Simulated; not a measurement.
Phonons of a relaxed structure of Sn by density-functional perturbation theory (low response-accuracy setting, no LO–TO term) at Γ and zone-boundary points with q components 0 or ½ of the primitive reciprocal vectors. Level of theory: PBE (plane waves to 420 eV, PAW, scalar-relativistic). Γ-centred k-mesh 16×16×16, Fermi–Dirac smearing 0.05 eV. The values are rounded to 5 cm⁻¹; in metals and narrow-gap cells they move by 10 % and more with mesh and smearing.

```yaml
crystal:
  lattice:
    - [-2.97402, 2.97402, 1.60639]
    - [2.97402, -2.97402, 1.60639]
    - [2.97402, 2.97402, -1.60639]
  atoms:
    - { symbol: Sn, position: [0.75000, 0.25000, 0.50000] }
    - { symbol: Sn, position: [0.00000, 0.00000, 0.00000] }
```

Space group I4₁/amd (No. 141), AFLOW prototype A_tI4_141_a (A5, as in Sn).

```json
[
 {"q": "Γ", "wavenumbers (cm⁻¹; i marks imaginary)": "0 (×3), 45, 120 (×2)"},
 {"q": "N (½, 0, 0)", "wavenumbers (cm⁻¹; i marks imaginary)": "35, 70 (×2), 100, 110, 120"},
 {"q": "X (½, ½, 0)", "wavenumbers (cm⁻¹; i marks imaginary)": "25 (×2), 95 (×2), 100 (×2)"},
 {"q": "M (½, ½, ½)", "wavenumbers (cm⁻¹; i marks imaginary)": "20 (×2), 40 (×2), 125 (×2)"}
]
```

### Question
What do these wavenumbers say about the structure?

### Answer
No instability shows at these points (nothing beyond 15i cm⁻¹, the threshold used here). Other wavevectors were not sampled, so this does not prove stability.

No spin polarisation in the result.
